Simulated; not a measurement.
Input file for the program:

Input:
```yaml
crystal:
  lattice:
    - [1.9128630208, 1.10439198, 3.273856]
    - [-1.9128630208, 1.10439198, 3.273856]
    - [0.0, -2.20878396, 3.273856]
  atoms:
    - { symbol: Mg, position: [0.2376, 0.2376, 0.2376] }
    - { symbol: Se, position: [0.7624, 0.7624, 0.7624] }
kpoints:
  mp_grid: { grid: [8, 8, 8] }
basis: { xc_grid: 2 }
hamiltonian:
  xc: pbe
  pseudopotentials: { kind: paw }
scf:
  occupations: { method: gaussian, width: 0.05 }
relax:
  f_tol: 0.02
  max_steps: 150
  cell: {}
output: { eigenvalues: true }
```

Output (shortened):

```
Pseudopotential: Mg, paw, valence charge 10
Pseudopotential: Se, paw, valence charge 16
Functional definition: PBE
Crystal: 2 atoms, lattice volume = 41.497 Å³
Basis set: ecut = 420 eV, 827 PW (Γ), exchange–correlation on 54×54×54 points (8 copies of the dense FFT grid, shifted against one another)
Bands: 17, of which v1, the nominal top of the filled ones, is band 13 counted from 1 (12 counted from 0)
Symmetry: 6 space group operations
Space group: R3m (ITA 160), of the structure as read, at distance tolerance 3.5e-5 Å
k-points: 65 of 512 (time reversal used)
SCF 1 converged in 6 iterations: F = -7395.283149 eV  dr2 = 5.54e-9
relax step   1: F+E_penalty+E_count = -7395.28314918 eV  Δ(F+E_penalty+E_count) = +0.000e0 eV  max|allowed force component| = 5.239e-1 eV/Å  Δτ_max = 0.0000 Å  P = +1.941 GPa  Ω = 41.497 Å³  (6 SCF iters, dr2 threshold 1.00e-7 eV, accepted)
Crystal: 2 atoms, lattice volume = 41.736 Å³
Basis set: ecut = 420 eV, 845 PW (Γ), exchange–correlation on 54×54×54 points (8 copies of the dense FFT grid, shifted against one another)
SCF 2 converged in 6 iterations: F = -7395.338839 eV  dr2 = 1.56e-8
relax step   2: F+E_penalty+E_count = -7395.33883905 eV  Δ(F+E_penalty+E_count) = -5.569e-2 eV  max|allowed force component| = 2.768e-1 eV/Å  Δτ_max = 0.0504 Å  P = +0.488 GPa  Ω = 41.736 Å³  energy of the carried Pulay correction = -9.895e-6 eV  (6 SCF …
Crystal: 2 atoms, lattice volume = 41.944 Å³
Basis set: ecut = 420 eV, 869 PW (Γ), exchange–correlation on 54×54×54 points (8 copies of the dense FFT grid, shifted against one another)
SCF 3 converged in 5 iterations: F = -7395.357382 eV  dr2 = 1.21e-7
relax step   3: F+E_penalty+E_count = -7395.35738236 eV  Δ(F+E_penalty+E_count) = -1.854e-2 eV  max|allowed force component| = 1.412e-1 eV/Å  Δτ_max = 0.0344 Å  P = -0.114 GPa  Ω = 41.944 Å³  energy of the carried Pulay correction = -1.846e-5 eV  (5 SCF …
Crystal: 2 atoms, lattice volume = 41.709 Å³
SCF 4 converged in 5 iterations: F = -7395.363304 eV  dr2 = 9.92e-8
relax step   4: F+E_penalty+E_count = -7395.36330422 eV  Δ(F+E_penalty+E_count) = -5.922e-3 eV  max|allowed force component| = 4.116e-3 eV/Å  Δτ_max = 0.0359 Å  P = +0.109 GPa  Ω = 41.709 Å³  energy of the carried Pulay correction = -8.764e-6 eV  (5 SCF …
Crystal: 2 atoms, lattice volume = 41.785 Å³
SCF 5 converged in 3 iterations: F = -7395.363331 eV  dr2 = 2.05e-8
relax step   5: F+E_penalty+E_count = -7395.36333111 eV  Δ(F+E_penalty+E_count) = -2.689e-5 eV  max|allowed force component| = 4.857e-5 eV/Å  Δτ_max = 0.0010 Å  P = -0.003 GPa  Ω = 41.785 Å³  energy of the carried Pulay correction = -1.193e-5 eV  (3 SCF …
Crystal: 2 atoms, lattice volume = 41.783 Å³
SCF 6 converged in 5 iterations: F = -7395.363331 eV  dr2 = 5.55e-13
relax step   6: F+E_penalty+E_count = -7395.36333123 eV  Δ(F+E_penalty+E_count) = -1.260e-7 eV  max|allowed force component| = 1.097e-4 eV/Å  Δτ_max = 0.0000 Å  P =  0.000 GPa  Ω = 41.783 Å³  energy of the carried Pulay correction = -1.183e-5 eV  (5 SCF iters, accepted)
Crystal: 2 atoms, lattice volume = 41.783 Å³
SCF 7 converged in 5 iterations: F = -7395.363340 eV  dr2 = 1.90e-11
relax step   7: F+E_penalty+E_count = -7395.36334030 eV  Δ(F+E_penalty+E_count) = -9.067e-6 eV  max|allowed force component| = 1.100e-4 eV/Å  Δτ_max = 0.0000 Å  P =  0.000 GPa  Ω = 41.783 Å³  stress off target by 7.11e-4 GPa  SCF on the basis re-selected at …
SCF converged after 5 iterations
Stability not checked: this state was not tested for a lower state beside it, because too few of the mixer's solves of this state at the end of the SCF gave a …
Free energy (F): -7395.363340 eV
Harris-Foulkes:  -7395.363340 eV  (|F-HF|=1.18e-11)
Internal energy: -7395.363340 eV  (E = F + TS)
E sigma→0 (E₀):  -7395.363340 eV
Fermi energy:    8.250859 eV
--- Per-component energies (eV) ---
  E_band       = -710.372153
  E_kinetic    = 196.320858
  E_local      = -3866.923768  (includes V_loc(G=0)·N_el)
  E_nonlocal   = -501.426728
  E_hartree    = 1703.997219
  E_xc         = -134.479715
  E_vxc        = -137.320467  (∫ρ·V_xc dr)
  E_paw        = -2203.626587  (= ΣΔE_a)
  E_vpaw       = 190.984203  (= ΣTr[D̂ρ^β])
  E_aug_tail   = -0.000582  (compensation charges beyond the density's cutoff)
  E_ewald      = -2589.224037
  E_smearing   =  0.000000  (= −TS)
  E_closure    = 0.000000  (closes the sum)
  Σ components = -7395.363340   (vs F -7395.363340, Δ=0.00e0)
--- Forces (eV/Å), atoms counted from 1 ---
  atom   1  Mg     0.00000000     0.00000000     0.00011001
  atom   2  Se     0.00000000     0.00000000    -0.00011002
  max |Σ_I F_I| component: 1.30e-8 eV/Å
--- Stress (GPa, compression-positive) ---
       -0.000711       0.000000       0.000000
        0.000000      -0.000711       0.000000
        0.000000       0.000000       0.000227
  P = ⅓ Tr σ = -0.0004 GPa (-0.004 kbar)
--- Band table (eV; the first three rows and the last of 65) ---
  k-point 0: bands = ["-68.0305", "-38.8047", "-38.8047", "-38.7990", "-38.7990", "-38.7990", "-34.7830", "-34.7830", "-34.7830", "-5.4104", "7.3649", "7.3649", "7.3650", "9.7662", "14.7977", "14.7977", "14.7979"]
  k-point 1: bands = ["-68.0305", "-38.8048", "-38.8048", "-38.7990", "-38.7990", "-38.7990", "-34.7834", "-34.7830", "-34.7830", "-5.2844", "6.1698", "7.2706", "7.2707", "10.7415", "14.4601", "15.0055", "15.0056"]
  k-point 2: bands = ["-68.0305", "-38.8048", "-38.8048", "-38.7990", "-38.7989", "-38.7989", "-34.7845", "-34.7830", "-34.7830", "-4.9483", "4.4376", "7.0655", "7.0656", "11.3890", "14.4088", "14.4089", "14.9773"]
  k-point 64: bands = ["-68.0304", "-38.8049", "-38.8049", "-38.7989", "-38.7987", "-38.7987", "-34.7859", "-34.7831", "-34.7831", "-4.3595", "2.5909", "6.8171", "6.8171", "11.1620", "13.4443", "13.4443", "15.7647"]
--- Relaxed structure (6 steps of the walk, 6 accepted, 1 SCFs on fresh bases) ---
  F+E_penalty+E_count = -7395.36334030 eV   max|allowed force component| = 1.100e-4 eV/Å   (the final SCF, on the basis selected at the relaxed cell)
  cell:  # Å, volume = 41.7831 Å³
    - [1.947497534584006, 1.1243882258382085, 3.180214771418421]
    - [-1.947497534584006, 1.1243882258382085, 3.180214771418421]
    - [0.0, -2.248776451676417, 3.180214771418421]
  atoms:
    - { symbol: Mg, position: [0.2499971563233124, 0.2499971563233124, 0.2499971563233124] }
    - { symbol: Se, position: [0.7500028436766877, 0.7500028436766877, 0.7500028436766877] }
```

Cost: very roughly 29 core-seconds on shared cores.

The start is a distorted, α-GeTe-type cell (R3m). With that symmetry held, the PBE relaxation ended in rock salt (Fm-3m). Scalar-relativistic: spin–orbit coupling is off unless named, which matters more the heavier the elements.

Potentials: the later of the program's two PAW sets.

The program is a plane-wave DFT code.
